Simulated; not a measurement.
Input and command of a calculation (plane waves; scalar-relativistic PAW potentials unless the input names others):

```yaml
crystal:
  lattice:
    - [3.2562403525, 0.0, 0.0]
    - [0.0, 3.2562403525, 0.0]
    - [0.0, 0.0, 3.2562403525]
  atoms:
    - { symbol: Hf, position: [0.5, 0.5, 0.5] }
    - { symbol: Zn, position: [0.0, 0.0, 0.0] }
kpoints:
  mp_grid: { grid: [16, 16, 16] }
hamiltonian:
  xc: pbesol
scf:
  occupations: { method: gaussian, width: 0.1 }
output:
  forces: true
  eigenvalues: true
  stress: true
accuracy: medium
```

```bash
dft run input.yaml --threads 1 --pin off --max-ram 3072MiB --backend cpu --events-out ev --progress --plain --runs-dir out
```

Abridged log:
```
Pseudopotentials: kind: paw
Pseudopotential: Hf, paw, valence charge 26, recommended cutoff 420 eV (normal)
Pseudopotential: Zn, paw, valence charge 12, recommended cutoff 420 eV (normal)
Functional definition: PBEsol
Crystal: 2 atoms, lattice volume = 34.526 Å³
Basis set: ecut = 420 eV, 691 PW (Γ), exchange–correlation on 48×48×48 points (8 copies of the dense FFT grid, shifted against one another)
Bands: 23, of which v1, the nominal top of the filled ones, is band 19 counted from 1 (18 counted from 0)
Symmetry: 48 space group operations
Space group: Pm-3m (ITA 221), of the structure as read, at distance tolerance 3.3e-5 Å
k-points: 165 of 4096
Initial density: superposition of atomic densities (neutral atoms: chi_scale 0, normalization atom), corrected by the library's trained network
Initial wavefunctions: pseudopotential atomic-orbital guess
Functional: x = pbesol(κ = 0.804, μ = 0.12345679), c = pbesol(β = 0.046)
SCF iter   1: F=—  HF=-18879.366287 eV  |F-HF|=—  |Δ(HF+E_count)|=         —  Δρ=2.20e-3  dr2=1.52e-3  ethr=1.77e-3  ⟨swp⟩=5.6  Hψ=15258  notcnv=0
SCF iter   2: F=—  HF=-18879.366206 eV  |F-HF|=—  |Δ(HF+E_count)|=   8.16e-5  Δρ=1.43e-3  dr2=3.03e-4  ethr=4.00e-6  ⟨swp⟩=2.6  Hψ=7627  notcnv=0
SCF iter   3: F=—  HF=-18879.366121 eV  |F-HF|=—  |Δ(HF+E_count)|=   8.48e-5  Δρ=7.41e-4  dr2=1.62e-4  ethr=7.97e-7  ⟨swp⟩=2.0  Hψ=4812  notcnv=0
SCF iter   4: F=—  HF=-18879.366117 eV  |F-HF|=—  |Δ(HF+E_count)|=   4.36e-6  Δρ=2.13e-4  dr2=1.62e-5  ethr=4.27e-7  ⟨swp⟩=2.0  Hψ=4489  notcnv=0
SCF iter   5: F=—  HF=-18879.366093 eV  |F-HF|=—  |Δ(HF+E_count)|=   2.35e-5  Δρ=7.20e-5  dr2=1.59e-6  ethr=4.26e-8  ⟨swp⟩=2.1  Hψ=6275  notcnv=0
SCF iter   6: F=—  HF=-18879.366093 eV  |F-HF|=—  |Δ(HF+E_count)|=   1.31e-7  Δρ=4.93e-5  dr2=6.17e-7  ethr=4.19e-9  ⟨swp⟩=2.0  Hψ=6474  notcnv=0
SCF iter   7: F=—  HF=-18879.366093 eV  |F-HF|=—  |Δ(HF+E_count)|=   2.76e-7  Δρ=1.18e-5  dr2=3.37e-8  ethr=2.63e-10  ⟨swp⟩=4.4  Hψ=19328  notcnv=0
SCF iter   8: F=-18879.366093 eV  HF=-18879.366093 eV  |F-HF|=4.45e-9  |Δ(HF+E_count)|=   2.70e-8  Δρ=1.88e-6  dr2=7.05e-10  ethr=8.86e-11  ⟨swp⟩=5.0  Hψ=14862  notcnv=0
SCF 1 converged in 8 iterations: F = -18879.366093 eV  dr2 = 7.05e-10
SCF converged after 8 iterations
Free energy (F): -18879.366093 eV
Harris-Foulkes:  -18879.366093 eV  (|F-HF|=4.45e-9)
Internal energy: -18879.363829 eV  (E = F + TS)
E sigma→0 (E₀):  -18879.364961 eV
Entropy (-TS):   -0.002264 eV (-1.132 meV/atom)
Fermi energy:    17.598747 eV
--- Forces (eV/Å), atoms counted from 1 ---
  atom   1  Hf     0.00000000     0.00000000     0.00000000
  atom   2  Zn     0.00000000     0.00000000     0.00000000
--- Stress (GPa, compression-positive) ---
        0.043660       0.000000       0.000000
        0.000000       0.043660       0.000000
        0.000000       0.000000       0.043660
  P = ⅓ Tr σ = 0.0437 GPa (0.437 kbar)
```

Apart from outputs and empty bands, the input differs from a reference run on usual settings in kpoints.mp_grid.grid: [11, 11, 11] → [16, 16, 16]; accuracy: not typed → "medium"; basis.ecutwfc: 420 → not typed. The reference, at the same geometry, gave pressure 0.09 GPa, largest force 0.000 eV/Å, no gap on the mesh. This run converged in 8 SCF iterations (reference: 8) with an energy at zero smearing 1.39 meV/atom below the reference's, pressure 0.04 GPa, largest force 0.000 eV/Å, no gap on the mesh.

Run times: of two timed runs behind this (inputs of 2 atoms), the shorter took 2.6 s of wall time and the longer 6.7 s, on one thread (processor not recorded). Among them: PBEsol single point, 2.6 s. The program was a development build.
